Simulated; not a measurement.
## How far is this KC4 from the hull?

Computed with DFT PBE, scalar-relativistic, plane waves, PAW. All cells share a 420 eV cutoff and Γ-centred k meshes spaced at most about 0.3 Å⁻¹ (about 0.25 or finer for metals, 2π included). No spin polarisation.

The zero of energy is the elements' standard structures at the same level; no fitted shifts are applied.

All energies are static (0 K, no zero-point motion). In KC4 I4/mmm an odd number of electrons in the primitive cell allows no gap without spin; a larger cell or a magnetic state could open one. The reference form of C is held partly by dispersion forces, which this level lacks.

The competitors are the elements and 2 reference phases of this chemical system (from databases or known types: KC, KC8), relaxed at the same level; some compounds that the Crystallography Open Database lists (KC10) aren't among them, so the margin is a lower bound.

The candidate was reached from: SnF4 type (I4/mmm).

```cif
data_structure
_symmetry_space_group_name_H-M 'P 1'
_symmetry_Int_Tables_number 1
_cell_length_a 4.8144
_cell_length_b 4.8144
_cell_length_c 4.8144
_cell_angle_alpha 118.703
_cell_angle_beta 118.703
_cell_angle_gamma 92.262
_cell_volume 80.39
loop_
_atom_site_label
_atom_site_type_symbol
_atom_site_fract_x
_atom_site_fract_y
_atom_site_fract_z
_atom_site_occupancy
K1 K 0.00000 0.00000 0.00000 1
C1 C 0.40294 0.40294 0.00000 1
C2 C 0.59706 0.59706 0.00000 1
C3 C 0.50000 0.00000 0.50000 1
C4 C 0.00000 0.50000 0.50000 1
```

The lowest competing mixture at this composition:

```tsv
phase	space group	source	share of atoms	ΔE_f (eV/atom)
K	-	element	0.1000	-0.0013
KC8	Fddd (No. 70)	Materials Project	0.9000	-0.032
```

The lowest database cell of K (-0.0013) lies slightly below the reference, hence the non-zero entry.

**Question.** What are the hull's energy here, the candidate's formation energy and its margin?

**Answer.** The hull lies at -0.029 eV/atom, the weighted sum of the last column. The candidate has 3.628 eV/atom, which is at least 3.66 eV/atom above it. The candidate matches no cell in the subsets of the Crystallography Open Database and the Materials Project at hand. A phase this far over the hull is unlikely to be made. It holds C–C pairs (shortest 1.30 Å).
